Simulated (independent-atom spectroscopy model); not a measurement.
**Sr₄In₂N: X-ray fluorescence**

Material: Sr₄In₂N, density 4.669 g/cm³ (from a DFT-relaxed cell). Calculated with the Sherman equation for a thick sample under monochromatic light: primary fluorescence only, ideal detector. Only a fixed set of main lines is modelled (Kα, Kβ; from Sc Lℓ, Lη, Lα, Lβ1-4,6,15, Lγ1-3; from Gd Mα and Mβ, which are rough), and Siegbahn partners within 80 eV are merged at their weighted mean. Lines under 1 keV or 0.3 % are left out.

Conditions: 12 keV photons, incidence 30°, take-off 60° from the surface.

```
energy (keV)  assignment  relative intensity  depth (μm)
       1.582       Sr Lℓ                0.69        0.99
       1.649       Sr Lη                0.31         1.1
       1.806    Sr Lα1,2                23.2         1.3
       1.872      Sr Lβ1                12.1         1.4
       1.943    Sr Lβ3,4                 1.9        0.76
       2.905       In Lℓ                 2.8         1.4
       3.112       In Lη                 1.1         1.7
       3.286    In Lα1,2               100.0         1.9
       3.487      In Lβ1                49.6         2.2
       3.559    In Lβ3,4                20.5         2.3
       3.608      In Lβ6                0.92         2.3
       3.714   In Lβ2,15                14.5         2.5
       3.922      In Lγ1                 5.3         2.0
       4.160    In Lγ2,3                 3.5         2.0
```

The depth is the 1/e sampling depth of each line in this geometry.

Task: How do the shares of the listed intensity compare with the atomic fractions?

Result: In: 83.8 % of the intensity, 28.6 % of the atoms; Sr: 16.2 % of the intensity, 57.1 % of the atoms. Excitation, fluorescence yield and absorption in the matrix differ from line to line. No peak is listed for N (not excited, outside the range or under the cut).
